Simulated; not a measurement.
Given:

CuI:
```
CELL_PARAMETERS angstrom
      3.53927     0.00000     0.00000
      0.00000     3.53927     0.00000
      0.00000     0.00000     3.53927
ATOMIC_POSITIONS crystal
  Cu 0.00000 0.00000 0.00000
  I  0.50000 0.50000 0.50000
```

This is the PBEsol-relaxed structure.

Problem. All from plane-wave PAW PBEsol, unless another level is named. Estimate the bulk modulus (Birch–Murnaghan fit).

Solution. 45.6 GPa.

Problem. Predict the elastic constants (relaxed ions, GPa).

Solution. C11 = 78.2, C12 = 30.4, C44 = -38.5.

Space group Pm-3m (CsCl type). The start of the workflow was typed in or built on a structure type; neither database checked (COD, Materials Project) lists it. It is not the phase usual at ambient conditions (space group No. 216). Symmetry was held in the PBEsol relaxation. At this level the phase is dynamically unstable (imaginary phonons). The workflow began spin-polarised and lost its moments. Its formation energy is positive at this level, so the cell may be metastable or incomplete. As this level gives no gap, shear constants depend on the k-mesh and smearing (Fermi–Dirac, 0.1 eV here). Scalar-relativistic: spin–orbit coupling is off unless named, which matters more the heavier the elements.

Potentials: the earlier of the program's two PAW sets. The files were generated under PBE; for other functionals the program regenerates the frozen cores, and for LDA and PBEsol the local potential too.
